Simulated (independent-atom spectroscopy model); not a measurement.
## X-ray fluorescence of BaLa₂ZnO₅

Material: BaLa₂ZnO₅, density 6.578 g/cm³ (from a DFT-relaxed cell). Calculated with the Sherman equation for a thick sample under monochromatic light: primary fluorescence only, ideal detector. Only a fixed set of main lines is modelled (Kα, Kβ; from Sc Lℓ, Lη, Lα, Lβ1-4,6,15, Lγ1-3; from Gd Mα and Mβ, which are rough), and Siegbahn partners within 80 eV are merged at their weighted mean. Lines under 1 keV or 0.3 % are left out.

Conditions: 8.048 keV photons, incidence 60°, take-off 40° from the surface.

| energy (keV) | assignment | relative intensity | depth (μm) |
| --- | --- | --- | --- |
| 3.954 | Ba Lℓ | 1.3 | 1.7 |
| 4.121 | La Lℓ | 3.2 | 1.8 |
| 4.331 | Ba Lη | 0.60 | 1.9 |
| 4.465 | Ba Lα1,2 | 41.1 | 2.0 |
| 4.529 | La Lη | 1.4 | 2.1 |
| 4.649 | La Lα1,2 | 100.0 | 2.1 |
| 4.827 | Ba Lβ1 | 25.2 | 2.3 |
| 4.897 | Ba Lβ3,4 | 8.5 | 2.3 |
| 4.994 | Ba Lβ6 | 0.42 | 2.4 |
| 5.042 | La Lβ1 | 61.2 | 2.4 |
| 5.062 | La Lβ4 | 7.6 | 2.4 |
| 5.143 | La Lβ3 | 11.8 | 2.5 |
| 5.157 | Ba Lβ2,15 | 8.0 | 2.5 |
| 5.212 | La Lβ6 | 1.0 | 2.5 |
| 5.384 | La Lβ2,15 | 16.0 | 2.1 |
| 5.531 | Ba Lγ1 | 2.8 | 1.6 |
| 5.792 | La Lγ1 | 6.7 | 1.6 |
| 5.804 | Ba Lγ2,3 | 1.3 | 1.6 |
| 6.069 | La Lγ2,3 | 2.7 | 1.4 |

The depth is the 1/e sampling depth of each line in this geometry.

**Question.** How do the shares of the listed intensity compare with the atomic fractions?

**Answer.** La: 70.3 % of the intensity, 22.2 % of the atoms; Ba: 29.7 % of the intensity, 11.1 % of the atoms. Excitation, fluorescence yield and absorption in the matrix differ from line to line. No peak is listed for Zn, O (not excited, outside the range or under the cut).
